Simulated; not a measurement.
Relaxed MoP (WC type, space group P-6m2):

```
CELL_PARAMETERS angstrom
      3.20627     0.00000     0.00000
     -1.60314     2.77671     0.00000
      0.00000     0.00000     3.17380
ATOMIC_POSITIONS crystal
  Mo 0.00000 0.00000 0.00000
  P  0.66667 0.33333 0.50000
```

Level of theory: PBEsol (plane waves to 420 eV, PAW, scalar-relativistic). k mesh 13×13×12 (Γ-centred), Fermi-Dirac smearing 0.05 eV. With partly filled bands, energies and forces of such displacements shift with the k mesh and the smearing. MoP is run without spin polarisation. MoP was relaxed with its symmetry unable to fall.

One atom of the cell was then moved (with its periodic images), all else fixed, and the forces (eV/Å) came out as:

| atom | Fx | Fy | Fz |
|---|---|---|---|
| Mo1 | 2.020 | 4.222 | 0.000 |
| P2 | -2.020 | -4.222 | 0.000 |

With two atoms only their relative shift counts; take P2 as fixed.

**Question.** Which atom was moved, and by which vector (Å)?

**Answer.** Mo1, by (-0.35, -0.35, 0.00), 0.49 Å in all.

(A displaced cell: forces are minus the slopes of the energy, force constants its curvatures, and phonons follow from these.)
